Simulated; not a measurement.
According to PBE in a plane-wave PAW code, Ga₃NO₃ in the orthorhombic phase (Ima2; Pearson symbol oI28) relaxes to a = 5.978 Å, b = 8.359 Å, c = 5.992 Å. Ga on 4b has 6 nearest neighbours from 1.95 Å (octahedral); Ga on 4a has 6 nearest neighbours from 1.95 Å (octahedral); Ga on 4b has 4 nearest neighbours from 1.90 Å (tetrahedral). Its formation energy from the elements is -1.35 eV/atom, with no fitted shifts.

The Kohn–Sham gap is 0.94 eV (direct). The valence maximum lies at Γ and the conduction minimum at Γ. The electron mass is 0.19 mₑ (isotropic). The hole mass is 0.23, 5.4, 6.5 mₑ (principal values).

The start of the workflow was typed in or built on a structure type; neither database checked (COD, Materials Project) lists it. Its standing as an ambient phase is unchecked. The cell was relaxed with PBE under the symmetry of its start; whether a distortion lowers the energy is not shown. The references are the lowest solids computed at this level, not always the standard phases (solids in place of the gases). Scalar-relativistic: spin–orbit coupling is off unless named, which matters more the heavier the elements.

Potentials: the earlier of the program's two PAW sets.
